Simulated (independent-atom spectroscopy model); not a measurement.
# Angle-resolved photoemission from 12 nm Al₂O₃ on SiO₂

Calculated: angle-resolved photoelectron peak ratio of a uniform film on a substrate, with effective attenuation lengths from TPP-2M inelastic mean free paths (nominal band gaps) corrected for elastic scattering by the single-scattering albedo, Dirac-Hartree-Slater cross sections, magic-angle geometry in the dipole approximation. Angles are from the surface normal. Film Al₂O₃ (3.69 g/cm³) on SiO₂ (2.2 g/cm³), photon energy 1486.7 eV, peaks Al 2s (film) and Si 2s (substrate).

Attenuation lengths: 2.89 nm for the film peak in the film, 2.83 nm for the substrate peak in the film and 3.46 nm in the substrate.

The ratio is R = R∞·[1 − exp(−d/(L_f cos θ))]/exp(−d/(L_s cos θ)), with L_f and L_s the first two lengths and R∞ = 1.302 the ratio of the bulk signals, which holds the third.

```tsv
emission angle (°)	film/substrate ratio
0	89.4
10	95.6
20	118
30	174
```
